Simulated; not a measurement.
TaNO in space group P2_1/c (No. 14; Ta on 4e, N on 4e, O on 4e) under volume change, DFT-r²SCAN with PAW potentials, shape and atoms relaxed at each volume.

```csv
V (Å³/atom),E − E(relaxed) (meV/atom),P (GPa),gap on the k-mesh (eV)
9.705,90.0,31.28,2.27
10.025,?,?,?
10.345,9.2,9.44,2.32
10.665,0.0,0.00,2.34
10.985,?,?,?
11.305,30.8,-14.33,2.39
11.625,64.0,-18.51,2.47
```

Task: Complete the blanks.

Result: 
- 10.985, E − E(relaxed) (meV/atom): 8.2
- 10.985, P (GPa): -7.97
- 10.985, gap on the k-mesh (eV): 2.36
- 10.025, E − E(relaxed) (meV/atom): 38.6
- 10.025, P (GPa): 20.17
- 10.025, gap on the k-mesh (eV): 2.27

Task: What does a third-order Birch–Murnaghan fit to the pressures P(V), not the energies, at all seven volumes give for V₀, B₀ and B′?

Result: V₀ = 10.67 Å³/atom, B₀ = 271 GPa, B′ = 4.4.

The first step of the workflow began from a Materials Project structure, measured or hypothetical; the Crystallography Open Database files this formula in space group No. 14, but the cells were not matched. Its standing as an ambient phase is unchecked. The r²SCAN relaxation kept the symmetry of its start; whether a distortion lowers the energy is not shown. No spin polarisation was allowed. Spin–orbit coupling is left out wherever it is not named.

Potentials: the later of the program's two PAW sets.
